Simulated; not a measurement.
**SnAs: two-dimensional strain map**

Computed with DFT r2SCAN, scalar-relativistic, plane waves, PAW. Cutoff 500 eV, Γ-centred 14×14×14 k-points, Gaussian smearing of 0.15 eV. No spin polarisation. Energies are free energies at this smearing, counted from the undisturbed cell; pressure is positive in compression.

Reference structure (as given, not relaxed at this level; it stands at 2.8 GPa, and it needn't be the usual structure):

```xyz
2
Lattice="0.0000 2.8405 2.8405 2.8405 0.0000 2.8405 2.8405 2.8405 0.0000" Properties=species:S:1:pos:R:3 pbc="T T T"
Sn    0.0000    0.0000    0.0000
As    2.8405    2.8405    2.8405
```

The cell is strained by p along both x and y and by q along z, fractional coordinates fixed. Points are written (p, q).

Energy above the undisturbed cell in meV/atom (a dash: not computed):

```
 p \ q  -0.050  -0.025  0.000  0.025  0.050
-0.050   220.7   166.0  133.7  118.7  116.8
-0.025   114.8    66.4   41.5   33.3   37.5
 0.000    61.2    19.6    0.0   -2.2    7.8
 0.025    46.8    12.3   -1.8    0.5   15.5
 0.050    62.9    34.0   25.9   32.9   51.8
```

Pressure in GPa:

```
 p \ q  -0.050  -0.025  0.000  0.025  0.050
-0.050    21.3    17.5   14.4   11.8    9.8
-0.025    13.8    10.4    7.7    5.6    3.8
 0.000     8.2     5.2    2.8    0.9   -0.6
 0.025     4.0     1.3   -0.8   -2.5   -3.8
 0.050     0.8    -1.6   -3.5   -5.0   -6.1
```

Timing: 25 of the runs behind this (r2SCAN single point; inputs of 2 atoms) took 8.3 to 30 s of wall time each (median 19 s), on one thread of Arm Neoverse V1 or Arm Neoverse V2. Launch command: `dft run input.yaml --threads 1 --pin off --max-ram 2560MiB --backend cpu --events-out ev --progress --plain --runs-dir out`. The hosts were shared, so the times are rough. The program was a development build.
